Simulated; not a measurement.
## How far is this MnGa4 from the hull?

Theory: DFT PBE, scalar-relativistic, plane waves, PAW. Settings: cutoff 420 eV, Γ-centred meshes spaced at most about 0.3 Å⁻¹, and about 0.25 Å⁻¹ or finer for metals (2π included), Gaussian smearing. Spin is collinear.

The zero of energy is the elements' standard structures at the same level; no fitted shifts are applied.

All energies are static (0 K, no zero-point motion). Another magnetic order may lie lower.

The competitors are the elements and 6 reference phases of this chemical system (from databases or known types: Mn2Ga5, Mn4Ga, MnGa, MnGa3, MnGa4, MnGa6), relaxed at the same level; other known phases may be missing.

The candidate was reached from: random cell.

```xyz
5
Lattice="5.5229 0.0000 0.0000 -2.7614 4.7830 0.0000 0.0000 0.0000 4.9103" Properties=species:S:1:pos:R:3 pbc="T T T"
Mn    0.0000    0.0000    0.0000
Ga    0.0000    0.0000    2.4551
Ga    2.7614    0.0000    2.4551
Ga   -1.3807    2.3915    2.4551
Ga    1.3807    2.3915    2.4551
```

Question: Where does it stand against these competitors?

Answer: Not the lowest form: another structure of the same formula lies lower. Its formation energy is 0.571 eV/atom. The lowest competing phase at this composition is this:

```csv
phase,space group,source,share of atoms,ΔE_f (eV/atom)
MnGa4,Im-3m (No. 229),Materials Project,1.0000,-0.164
```

The candidate lies 0.73 eV/atom above this phase (0.74 eV/atom from unrounded values). The candidate matches no cell in the subsets of the Crystallography Open Database and the Materials Project at hand. A phase this far over the hull is unlikely to be made. It carries parallel moments up to 3.9 μB.
